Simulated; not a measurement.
Q: Monolayer Y2CTe2 (M2XT2 MXene (fcc sites)-type, P-3m1 in the vacuum cell, 5 atoms) is relaxed with plane-wave PAW PBE. What in-plane lattice and thickness result?

A: a = 3.643 Å; 7.53 Å between the outermost nuclei.

Electronic character: metallic. Work function: 5.18 eV. Gap with spin–orbit coupling: none. Highest zone-centre frequency: 473 cm⁻¹. Dynamical stability at Γ: no clearly imaginary mode.

The layer was typed in or built on a layer type; whether it exists free-standing was not checked. The PBE relaxation kept the symmetry of its start. The run is not spin-polarised. As this level gives no gap, phonon frequencies hold no LO–TO term and depend on the k-mesh and smearing (Fermi–Dirac, 0.1 eV here). Spin–orbit coupling is left out wherever it is not named.

Potentials: the later of the program's two PAW sets.
